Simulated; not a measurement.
Ac3Re (antiAuCu3 structure)

Method: PBEsol, scalar-relativistic; no spin polarisation; PAW, 600 eV, 6×6×6 k-mesh, Gaussian smearing of 0.05 eV; PAW files: the program's generated set soft_2.

```
CELL_PARAMETERS angstrom
5.06782 0.00000 0.00000
0.00000 5.06782 0.00000
0.00000 0.00000 5.06782
ATOMIC_POSITIONS crystal
Ac 0.00000 0.50000 0.50000
Ac 0.50000 0.50000 0.00000
Ac 0.50000 0.00000 0.50000
Re 0.00000 0.00000 0.00000
```

This is a trial structure made by placing the elements on a prototype's sites, so it needn't be the stable form.

At this volume the pressure is -3.4 GPa, so the search was stopped short, and this level's equilibrium lies at a smaller volume.

Path: Γ–X–M–Γ–R–X | R–M, with Γ = (0.000, 0.000, 0.000), X = (0.000, 0.500, 0.000), M = (0.500, 0.500, 0.000), R = (0.500, 0.500, 0.500) in reciprocal vectors of the calculation's cell.

Task: Is it a metal or an insulator, and if it has a gap, where are the band edges on this path?

Result: A metal: bands cross the Fermi level.

Bands as a text map, energy in eV from the Fermi level (dashes), each leg drawn with the same width:
```
  2.86 |***    ********* *  ****          **       **
  2.57 | *** ** *****  ** ***   *     **  *       *  
  2.29 |***** *********      *    *****   ********  *
  2.00 | *  ** *       *   ** *    ***** * ***** *** 
  1.71 |  *   * *          *     ** ******* **  ***  
  1.43 |       ***      ****   *   * *******  **     
  1.14 |   *      *  **  **    ****   * **     *   **
  0.86 |******     *   *** *******     **       *    
  0.57 | ** * *     ** **   * *   *   ** *       *   
  0.29 |   *   ***** ** * **   *   ****   ***********
  0.00 |----**----********---------*---***-----******
 -0.29 |     ************       ******** ******** ***
 -0.57 |      ********** *       *    ** ***   ******
 -0.86 |     *      *****       **      **         **
 -1.14 |      *************     *        ***      ***
 -1.43 |    *****   *   ****   * *     ** **     *   
 -1.71 |  ****     *      **   ** *   **        *    
 -2.00 |*****    **      ** **** *    ****     **    
 -2.29 | *** ****         *** * * *****   *****      
 -2.57 |*   *     ******     * *                   **
 -2.86 |   *   ***      *  *            ****      *  
 -3.14 | **   *             * *  *     *         *   
 -3.43 |*    *           *   *    *   *         *    
 -3.71 |                        *  * *        **     
 -4.00 |    *             *         *       **       
 -4.29 |   *               *   *                     
 -4.57 |  *                                          
 -4.86 |**                  ***                      
        Γ      X      M      Γ      R      XR       M
```

These numbers lack spin–orbit coupling.

The PBEsol single point behind this (4 atoms in its input) needed 25 s of wall time on 4 threads (processor not recorded). The program was a development build.
